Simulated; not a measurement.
Values for one crystal, relaxed and computed with r²SCAN (plane waves, PAW); other levels are named.

```yaml
volume_per_atom: 18.58 Å³
electronic_character: metallic (no gap)
Density of states at the Fermi level: 0.52 states/eV per atom (mean over ±0.08 eV)
Formation energy from the elements (no fitted shifts): -0.79 eV/atom
```

Q: Which of these materials gives this?
A. GdCu5, P6/mmm (Cu on 3g, Cu on 2c, Gd on 1a)
B. Gd2In, P6_3/mmc (In on 2c, Gd on 2d, Gd on 2a)
C. GdMg3, Fm-3m (Gd on 4a, Mg on 4b, Mg on 8c)
D. EuInPt4, F-43m (Eu on 4b, In on 4c, Pt on 16e)

A: D, EuInPt4, F-43m (Eu on 4b, In on 4c, Pt on 16e)

The workflow started from a Materials Project entry (that database holds measured and hypothetical structures alike); the Crystallography Open Database copy checked does not list it. With Eu and In taken as one species the cell has the higher symmetry Fd-3m, so it may be an ordered model of a mixed-site phase. Whether it is the stable phase at ambient conditions was not checked. Symmetry was held in the r²SCAN relaxation; whether a distortion lowers the energy is not shown. The final state is ferromagnetic, the only order run, not a proven ground state. Caveat: open 4f shells can settle in a state that is not the lowest. Other orbital occupations within this spin state were not tried. No Hubbard U is applied. The references are the lowest solids computed at this level, not always the standard phases. Spin–orbit coupling is left out wherever it is not named.

Potentials: the later of the program's two PAW sets.
